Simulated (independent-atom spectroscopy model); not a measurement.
# X-ray reflectivity of CuO / SrTiO₃

Model calculation of the specular X-ray reflectivity by Parratt recursion with Névot-Croce roughness and Henke factors; no beam divergence or background; θ is the grazing angle of incidence, not 2θ. Photon energy 6930.3 eV; layers from the top.

| layer | density (g/cm³) | thickness (nm) | roughness of its top (nm) |
| --- | --- | --- | --- |
| CuO | 5.66 | 5.34 | 0.66 |
| SrTiO₃ | 5.12 | substrate | 0.95 |

| θ (°) | log₁₀ R |
| --- | --- |
| 0.1 | -0.01 |
| 0.15 | -0.01 |
| 0.2 | -0.02 |
| 0.25 | -0.02 |
| 0.3 | -0.04 |
| 0.35 | -0.10 |
| 0.4 | -0.64 |
| 0.45 | -1.02 |
| 0.5 | -1.31 |
| 0.55 | -1.56 |
| 0.6 | -1.79 |
| 0.65 | -2.00 |
| 0.7 | -2.20 |
| 0.75 | -2.39 |
| 0.8 | -2.57 |
| 0.85 | -2.73 |
| 0.9 | -2.88 |
| 0.95 | -3.02 |
| 1 | -3.14 |
| 1.05 | -3.25 |
| 1.1 | -3.35 |
| 1.15 | -3.45 |
| 1.2 | -3.54 |
| 1.25 | -3.64 |
| 1.3 | -3.73 |
| 1.35 | -3.83 |
| 1.4 | -3.93 |
| 1.45 | -4.04 |
| 1.5 | -4.15 |
| 1.55 | -4.26 |
| 1.6 | -4.37 |
| 1.65 | -4.48 |
| 1.7 | -4.59 |
| 1.75 | -4.70 |
| 1.8 | -4.81 |
| 1.85 | -4.91 |
| 1.9 | -5.01 |
| 1.95 | -5.11 |
| 2 | -5.20 |
| 2.05 | -5.30 |
| 2.1 | -5.39 |
| 2.15 | -5.49 |
| 2.2 | -5.59 |
| 2.25 | -5.69 |
| 2.3 | -5.79 |
| 2.35 | -5.89 |
| 2.4 | -6.00 |
| 2.45 | -6.11 |
| 2.5 | -6.21 |
| 2.55 | -6.32 |
| 2.6 | -6.43 |
| 2.65 | -6.54 |
| 2.7 | -6.65 |
| 2.75 | -6.76 |
| 2.8 | -6.88 |
| 2.85 | -6.99 |
| 2.9 | -7.10 |
| 2.95 | -7.21 |
| 3 | -7.32 |
| 3.05 | -7.44 |

The reflectivity stays below one half from 0.4° on. Away from its ends the grid shows no minima deeper than 0.02 in log₁₀ R, and log₁₀ R is -7.4 at 3.05°.
